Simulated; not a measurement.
ScAl3N4:
```xyz
8
Lattice="3.4356 0.0000 0.0000 -1.7178 2.9753 0.0000 0.0000 0.0000 8.3641" Properties=species:S:1:pos:R:3 pbc="T T T"
Al     0.0000     0.0000     6.3525
Al     0.0000     1.9835     0.0000
N      0.0000     0.0000     0.0000
N      0.0000     1.9835     1.9885
Al     0.0000     0.0000     2.0116
Sc     0.0000     1.9835     4.1820
N      0.0000     0.0000     4.1820
N      0.0000     1.9835     6.3756
```

Relaxed with PBEsol. Special points in fractions of this cell's reciprocal vectors: Γ (0.000, 0.000, 0.000); M (0.500, 0.000, 0.000); K (0.333, 0.333, 0.000); A (0.000, 0.000, 0.500); L (0.500, 0.000, 0.500); H (0.333, 0.333, 0.500).

Task: List the band energies nearest the valence-band maximum at these points for PBEsol (plane waves, PAW).

Result: In eV from the valence-band maximum; about four levels below and three above (degenerate sets whole), none deeper than 8.9 eV; points with the same levels are listed once.

```json
[
 {"k": "Γ", "below": "-2.38 -2.38 -1.41 -1.41 0.00", "above": "2.81 4.52 4.75 4.75"},
 {"k": "M", "below": "-1.91 -1.75 -1.45 -0.62", "above": "3.74 4.13 4.14"},
 {"k": "K", "below": "-2.14 -1.24 -0.73 -0.59", "above": "2.62 2.75 6.25"},
 {"k": "A", "below": "-1.60 -1.55 -1.55 -1.35", "above": "3.74 3.98 4.73 4.73"},
 {"k": "L", "below": "-1.65 -1.50 -0.88 -0.82", "above": "3.78 3.85 4.31"},
 {"k": "H", "below": "-1.85 -1.59 -1.05 -0.71", "above": "2.59 3.25 6.09"}
]
```

Space group P-6m2. The start of the workflow was typed in or built on a structure type; neither database checked (COD, Materials Project) lists it. Whether it is the stable phase at ambient conditions was not checked. Symmetry was held in the PBEsol relaxation; whether a distortion lowers the energy is not shown. The run is not spin-polarised.

Potentials: the earlier of the program's two PAW sets. The files were generated under PBE; for other functionals the program regenerates the frozen cores, and for LDA and PBEsol the local potential too.
